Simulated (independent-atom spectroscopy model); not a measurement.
**X-ray reflectivity of Si₃N₄ / SiO₂**

Calculated: specular X-ray reflectivity by Parratt recursion with Névot-Croce roughness and Henke factors; no beam divergence or background; θ is the grazing angle of incidence, not 2θ. Photon energy 10000 eV; layers from the top.

| layer | density (g/cm³) | thickness (nm) | roughness of its top (nm) |
| --- | --- | --- | --- |
| Si₃N₄ | 2.99 | 27.7 | 0.82 |
| SiO₂ | 2.2 | substrate | 0.63 |

```csv
θ (°),log₁₀ R
0.08,0.00
0.11,-0.01
0.14,-0.01
0.17,-0.01
0.2,-0.12
0.23,-1.05
0.26,-1.23
0.29,-1.41
0.32,-2.14
0.35,-2.08
0.38,-2.04
0.41,-2.45
0.44,-2.90
0.47,-2.64
0.5,-2.69
0.53,-3.12
0.56,-3.45
0.59,-3.17
0.62,-3.20
0.65,-3.63
0.68,-3.97
0.71,-3.66
0.74,-3.66
0.77,-4.04
0.8,-4.49
0.83,-4.14
0.86,-4.08
0.89,-4.41
0.92,-4.99
0.95,-4.64
0.98,-4.49
1.01,-4.76
1.04,-5.43
1.07,-5.16
1.1,-4.91
1.13,-5.10
1.16,-5.79
1.19,-5.74
1.22,-5.35
1.25,-5.45
```

The reflectivity stays below one half from 0.23° on. Away from its ends the grid shows 8 minima deeper than 0.02 in log₁₀ R, and log₁₀ R is -5.5 at 1.25°.
